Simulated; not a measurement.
Q: KF (CsCl type, Pm-3m) is relaxed with DFT-PBEsol with PAW potentials. What lattice parameters of the conventional cell result?

A: a = 3.176 Å.

Q: Is it a metal or does it have a gap at this level?

A: A gap of 6.65 eV, indirect.

The workflow started from a Materials Project entry (that database holds measured and hypothetical structures alike); the Crystallography Open Database copy checked does not list it. It is not the phase usual at ambient conditions (space group No. 225). The PBEsol relaxation kept the symmetry of its start; whether a distortion lowers the energy is not shown.

Potentials: the later of the program's two PAW sets.
